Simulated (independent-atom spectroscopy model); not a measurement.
Calculated thin-foil intensities (RBEB ionisation, xraylib yields and rates) for an ideal detector. Only a fixed set of main lines is modelled (Kα, Kβ; from Sc Lℓ, Lη, Lα, Lβ1-4,6,15, Lγ1-3; from Gd Mα and Mβ, which are rough), and Siegbahn partners within 80 eV are merged at their weighted mean. Lines under 0.5 % are left out. Conditions: 100 keV beam, spectrum up to 20 keV.

Problem. Every element of the compound shows at least one peak. Which elements are present, and in what ratio?

```
energy (keV)  relative intensity
       0.525               100.0
       0.811                 5.9
       0.831                 1.4
       0.929                95.6
       0.949                24.6
       1.022                 4.8
       4.453                 3.2
       4.929                0.99
       5.031                82.2
       5.489                36.0
       5.497                 5.4
       5.593                 8.2
       5.660                0.74
       5.851                13.5
       6.327                 6.0
       6.610                 3.2
       8.041                79.3
       8.905                10.6
```

In this model the signal per atom, relative to the largest, is 0.523 for the peak at 0.525, 1.00 for the peak at 0.929, 0.860 for the peak at 5.031.

Solution. PrCuO₂. Assignments: 0.525 O Kα1,2, 0.811 Cu Lℓ, 0.831 Cu Lη, 0.929 Cu Lα1,2, 0.949 Cu Lβ1, 1.022 Cu Lβ3,4, 4.453 Pr Lℓ, 4.929 Pr Lη, 5.031 Pr Lα1,2, 5.489 Pr Lβ1, 5.497 Pr Lβ4, 5.593 Pr Lβ3, 5.660 Pr Lβ6, 5.851 Pr Lβ2,15, 6.327 Pr Lγ1, 6.610 Pr Lγ2,3, 8.041 Cu Kα1,2, 8.905 Cu Kβ1,3. Intensity over signal per atom gives O 100.0/0.523 ≈ 190, Cu 95.6/1.00 ≈ 96, Pr 82.2/0.860 ≈ 96, in the ratio 2 : 1 : 1.
